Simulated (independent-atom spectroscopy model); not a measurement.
# X-ray reflectivity of Zr / Si

Model calculation of the specular X-ray reflectivity by Parratt recursion with Névot-Croce roughness and Henke factors; no beam divergence or background; θ is the grazing angle of incidence, not 2θ. Photon energy 10000 eV; layers from the top.

```csv
layer,density (g/cm³),thickness (nm),roughness of its top (nm)
Zr,6.06,11.8,0.78
Si,2.33,substrate,0.89
```

```
θ (°)  log₁₀ R
  0.1    -0.01
 0.15    -0.02
  0.2    -0.07
 0.25    -0.21
  0.3    -0.55
 0.35    -1.27
  0.4    -2.45
 0.45    -2.08
  0.5    -2.00
 0.55    -2.23
  0.6    -2.75
 0.65    -3.55
  0.7    -3.37
 0.75    -3.15
  0.8    -3.22
 0.85    -3.53
  0.9    -4.09
 0.95    -4.56
    1    -4.30
 1.05    -4.20
  1.1    -4.32
 1.15    -4.65
  1.2    -5.18
 1.25    -5.47
  1.3    -5.30
 1.35    -5.26
  1.4    -5.42
 1.45    -5.77
  1.5    -6.23
 1.55    -6.45
  1.6    -6.37
 1.65    -6.40
  1.7    -6.59
 1.75    -6.92
  1.8    -7.32
 1.85    -7.53
  1.9    -7.54
 1.95    -7.63
    2    -7.84
 2.05    -8.16
  2.1    -8.51
 2.15    -8.73
  2.2    -8.82
 2.25    -8.96
```

The reflectivity stays below one half from 0.3° on. Away from its ends the grid shows 5 minima deeper than 0.02 in log₁₀ R, and log₁₀ R is -9.0 at 2.25°.
